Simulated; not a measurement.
Input:

Input:
```yaml
crystal:
  lattice:
    - [-2.750075, 2.750075, 4.09724]
    - [2.750075, -2.750075, 4.09724]
    - [2.750075, 2.750075, -4.09724]
  atoms:
    - { symbol: Cs, position: [0.0, 0.0, 0.0] }
kpoints:
  mp_grid: { grid: [11, 11, 11] }
hamiltonian:
  xc: r2scan
  dispersion: d4
  pseudopotentials: { kind: paw }
scf:
  occupations: { method: gaussian, width: 0.1 }
relax:
  f_tol: 0.01
  max_steps: 60
  cell: { stress_tol: 0.004 }
output: { eigenvalues: true }
```

Output (shortened):

```
Pseudopotential: Cs, paw, valence charge 9
Functional definition: r2SCAN
Crystal: 1 atoms, lattice volume = 123.948 Å³
Basis set: ecut = 500 eV, 3127 PW (Γ), exchange–correlation on 180×180×180 points (64 copies of the dense FFT grid, shifted against one another)
Bands: 9, of which v1, the nominal top of the filled ones, is band 5 counted from 1 (4 counted from 0)
Symmetry: 16 space group operations
Space group: I4/mmm (ITA 139), of the structure as read, at distance tolerance 5.0e-5 Å
k-points: 126 of 1331
SCF 1 converged in 7 iterations: F = -5685.941422 eV  dr2 = 5.39e-8
relax step   1: F+E_penalty+E_count = -5685.94142232 eV  Δ(F+E_penalty+E_count) = +0.000e0 eV  max|allowed force component| = 0.000e0 eV/Å  Δτ_max = 0.0000 Å  P = -0.018 GPa  Ω = 123.948 Å³  (7 SCF iters, dr2 threshold 1.00e-7 eV, accepted)
Crystal: 1 atoms, lattice volume = 123.867 Å³
SCF 2 converged in 4 iterations: F = -5685.941433 eV  dr2 = 1.32e-9
relax step   2: F+E_penalty+E_count = -5685.94143297 eV  Δ(F+E_penalty+E_count) = -1.064e-5 eV  max|allowed force component| = 0.000e0 eV/Å  Δτ_max = 0.0000 Å  P = -0.017 GPa  Ω = 123.867 Å³  energy of the carried Pulay correction = +7.336e-8 eV  (4 SCF …
Crystal: 1 atoms, lattice volume = 122.483 Å³
Basis set: ecut = 500 eV, 3111 PW (Γ), exchange–correlation on 180×180×180 points (64 copies of the dense FFT grid, shifted against one another)
SCF 3 converged in 6 iterations: F = -5685.941520 eV  dr2 = 5.28e-10
relax step   3: F+E_penalty+E_count = -5685.94152022 eV  Δ(F+E_penalty+E_count) = -8.725e-5 eV  max|allowed force component| = 0.000e0 eV/Å  Δτ_max = 0.0000 Å  P = +0.003 GPa  Ω = 122.483 Å³  energy of the carried Pulay correction = +1.322e-6 eV  (6 SCF …
Crystal: 1 atoms, lattice volume = 122.526 Å³
SCF 4 converged in 5 iterations: F = -5685.941522 eV  dr2 = 8.45e-12
relax step   4: F+E_penalty+E_count = -5685.94152212 eV  Δ(F+E_penalty+E_count) = -1.908e-6 eV  max|allowed force component| = 0.000e0 eV/Å  Δτ_max = 0.0000 Å  P = +0.003 GPa  Ω = 122.526 Å³  energy of the carried Pulay correction = +1.282e-6 eV  (5 SCF …
Crystal: 1 atoms, lattice volume = 122.932 Å³
SCF 5 converged in 7 iterations: F = -5685.941548 eV  dr2 = 4.56e-11
relax step   5: F+E_penalty+E_count = -5685.94154833 eV  Δ(F+E_penalty+E_count) = -2.621e-5 eV  max|allowed force component| = 0.000e0 eV/Å  Δτ_max = 0.0000 Å  P = -0.003 GPa  Ω = 122.932 Å³  energy of the carried Pulay correction = +8.785e-7 eV  (7 SCF …
Crystal: 1 atoms, lattice volume = 123.105 Å³
Basis set: ecut = 500 eV, 3095 PW (Γ), exchange–correlation on 180×180×180 points (64 copies of the dense FFT grid, shifted against one another)
SCF 6 converged in 7 iterations: F = -5685.941573 eV  dr2 = 1.26e-10
relax step   6: F+E_penalty+E_count = -5685.94157257 eV  Δ(F+E_penalty+E_count) = -2.424e-5 eV  max|allowed force component| = 0.000e0 eV/Å  Δτ_max = 0.0000 Å  P = -0.006 GPa  Ω = 123.105 Å³  energy of the carried Pulay correction = +6.775e-7 eV  (7 SCF …
Crystal: 1 atoms, lattice volume = 123.038 Å³
the search or the solves at the SCF's close seem to have found levels that the self-consistency loop had missed (the run counts 1) …
SCF 7 converged in 8 iterations: F = -5685.941599 eV  dr2 = 7.19e-11
relax step   7: F+E_penalty+E_count = -5685.94159904 eV  Δ(F+E_penalty+E_count) = -2.647e-5 eV  max|allowed force component| = 0.000e0 eV/Å  Δτ_max = 0.0000 Å  P = -0.004 GPa  Ω = 123.038 Å³  energy of the carried Pulay correction = +6.748e-7 eV  (8 SCF …
Crystal: 1 atoms, lattice volume = 122.839 Å³
SCF 8 converged in 8 iterations: F = -5685.941610 eV  dr2 = 7.67e-11
relax step   8: F+E_penalty+E_count = -5685.94160983 eV  Δ(F+E_penalty+E_count) = -1.079e-5 eV  max|allowed force component| = 0.000e0 eV/Å  Δτ_max = 0.0000 Å  P = -0.001 GPa  Ω = 122.839 Å³  energy of the carried Pulay correction = +8.105e-7 eV  (8 SCF …
Crystal: 1 atoms, lattice volume = 122.747 Å³
Basis set: ecut = 500 eV, 3119 PW (Γ), exchange–correlation on 180×180×180 points (64 copies of the dense FFT grid, shifted against one another)
SCF 9 converged in 10 iterations: F = -5685.941612 eV  dr2 = 2.69e-15
relax step   9: F+E_penalty+E_count = -5685.94161158 eV  Δ(F+E_penalty+E_count) = -1.746e-6 eV  max|allowed force component| = 0.000e0 eV/Å  Δτ_max = 0.0000 Å  P = +0.000 GPa  Ω = 122.747 Å³  energy of the carried Pulay correction = +8.698e-7 eV  (10 SCF iters, accepted)
Crystal: 1 atoms, lattice volume = 122.731 Å³
SCF 10 converged in 9 iterations: F = -5685.941612 eV  dr2 = 1.63e-14
relax step  10: F+E_penalty+E_count = -5685.94161187 eV  Δ(F+E_penalty+E_count) = -2.907e-7 eV  max|allowed force component| = 0.000e0 eV/Å  Δτ_max = 0.0000 Å  P = +0.000 GPa  Ω = 122.731 Å³  energy of the carried Pulay correction = +8.721e-7 eV  (9 SCF iters, accepted)
Crystal: 1 atoms, lattice volume = 122.735 Å³
SCF 11 converged in 9 iterations: F = -5685.941612 eV  dr2 = 1.96e-15
relax step  11: F+E_penalty+E_count = -5685.94161199 eV  Δ(F+E_penalty+E_count) = -1.254e-7 eV  max|allowed force component| = 0.000e0 eV/Å  Δτ_max = 0.0000 Å  P = +0.000 GPa  Ω = 122.735 Å³  energy of the carried Pulay correction = +8.576e-7 eV  (9 SCF iters, accepted)
Crystal: 1 atoms, lattice volume = 122.735 Å³
SCF 12 converged in 7 iterations: F = -5685.941609 eV  dr2 = 4.20e-14
relax step  12: F+E_penalty+E_count = -5685.94160946 eV  Δ(F+E_penalty+E_count) = +2.533e-6 eV  max|allowed force component| = 0.000e0 eV/Å  Δτ_max = 0.0000 Å  P = +0.000 GPa  Ω = 122.735 Å³  stress off target by 4.20e-4 GPa  SCF on the basis re-selected at …
SCF converged after 7 iterations
Stability not checked: this state was not tested for a lower state beside it, because too few of the mixer's solves of this state at the end of the SCF gave a …
Free energy (F): -5685.941609 eV
Harris-Foulkes:  -5685.941609 eV  (|F-HF|=4.55e-12)
Internal energy: -5685.935643 eV  (E = F + TS)
E sigma→0 (E₀):  -5685.938626 eV
Entropy (-TS):   -0.005967 eV (-5.967 meV/atom)
Fermi energy:    2.073306 eV
--- Per-component energies (eV) ---
  E_band       = -99.374572
  E_kinetic    = 140.756187
  E_local      = -404.968797  (includes V_loc(G=0)·N_el)
  E_nonlocal   = 29.267423
  E_hartree    = 142.062531
  E_xc         = -160.839946
  E_vxc        = -135.565471  (∫ρ·V_xc dr)
  E_paw        = -5093.305414  (= ΣΔE_a)
  E_vpaw       = -19.795583  (= ΣTr[D̂ρ^β])
  E_aug_tail   =  0.000000  (compensation charges beyond the density's cutoff)
  E_vtau       = 6.806609  (kinetic-family band-sum trace: ∫τ·v_τ [+ j·A + Jᵃ·Aᵃ] dr)
  E_ewald      = -338.940974
  E_disp       = -0.016531  (pairwise vdW)
  E_core_change = 0.049879  (= ΣΔE_core)
  E_smearing   = -0.005967  (= −TS)
  E_closure    =  0.000000  (closes the sum)
  Σ components = -5685.941609   (vs F -5685.941609, Δ=0.00e0)
--- Forces (eV/Å), atoms counted from 1 ---
  atom   1  Cs     0.00000000     0.00000000     0.00000000
  max |Σ_I F_I| component: 0.0 eV/Å
--- Stress (GPa, compression-positive) ---
        0.000362       0.000000       0.000000
        0.000000       0.000362       0.000000
        0.000000       0.000000       0.000420
  P = ⅓ Tr σ = 0.0004 GPa (0.004 kbar)
--- Band table (eV; the first three rows and the last of 126) ---
  k-point 0: bands = ["-22.7761", "-9.1652", "-9.1652", "-9.1652", "0.3262", "4.7575", "4.7575", "4.7622", "5.8654"]
  k-point 1: bands = ["-22.7755", "-9.1741", "-9.1684", "-9.1683", "0.4404", "4.5221", "4.8024", "4.8063", "5.5658"]
  k-point 2: bands = ["-22.7741", "-9.1974", "-9.1769", "-9.1768", "0.7692", "4.0818", "4.9026", "4.9452", "4.9473"]
  k-point 125: bands = ["-22.7695", "-9.2672", "-9.2093", "-9.2041", "2.4256", "3.2240", "3.3888", "5.8323", "5.8916"]
--- Relaxed structure (11 steps of the walk, 11 accepted, 1 SCFs on fresh bases) ---
  F+E_penalty+E_count = -5685.94160946 eV   max|allowed force component| = 0.000e0 eV/Å   (the final SCF, on the basis selected at the relaxed cell)
  cell:  # Å, volume = 122.7346 Å³
    - [-2.7905588019701386, 2.7905588019701386, 3.940258247823115]
    - [2.7905588019701386, -2.7905588019701386, 3.940258247823115]
    - [2.7905588019701386, 2.7905588019701386, -3.940258247823115]
  atoms:
    - { symbol: Cs, position: [0.0, 0.0, 0.0] }
```

Cost: around 4 core-minutes (rough) on shared cores.

The workflow started from a Materials Project entry (that database holds measured and hypothetical structures alike); the Crystallography Open Database files this formula in space group No. 225, but the cells were not matched. It is not the phase usual at ambient conditions (space group No. 229). The cell lies within 0.08 Å of space group Fm-3m (fcc (Cu type)), so the lower symmetry may be a remainder of the relaxation. The r²SCAN+D4 relaxation kept the symmetry of its start; whether a distortion lowers the energy is not shown. The pairwise dispersion correction was not fitted to metals. Spin–orbit coupling is left out wherever it is not named.

Potentials: the later of the program's two PAW sets.

The program is a plane-wave DFT code.
